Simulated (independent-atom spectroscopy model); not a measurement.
**BaAl₂Te₄: photon attenuation**

Material: BaAl₂Te₄, density 4.787 g/cm³ (from a cell in the Crystallography Open Database). Mixture-rule values, computed from tabulated elemental coefficients (Elam et al. 2002): photoabsorption, coherent and incoherent scattering.

| hν (keV) | μ/ρ (cm²/g) | half-value layer (mm) | photo (%) | coherent (%) | incoherent (%) |
| --- | --- | --- | --- | --- | --- |
| 6.8 | 404.7 | 0.00358 | 99.1 | 0.9 | 0.0 |
| 20 | 23.04 | 0.0628 | 94.4 | 5.2 | 0.4 |
| 50 | 11.06 | 0.131 | 96.2 | 2.8 | 1.0 |
| 80 | 3.159 | 0.458 | 91.9 | 4.5 | 3.5 |
| 100 | 1.753 | 0.826 | 88.2 | 5.5 | 6.3 |
| 191 | 0.3715 | 3.90 | 65.5 | 8.2 | 26.3 |
| 200 | 0.3380 | 4.28 | 63.2 | 8.3 | 28.5 |
| 511 | 0.09201 | 15.7 | 18.3 | 5.1 | 76.6 |
| 554 | 0.08603 | 16.8 | 16.1 | 4.6 | 79.3 |
| 661.7 | 0.07515 | 19.3 | 12.1 | 3.7 | 84.2 |
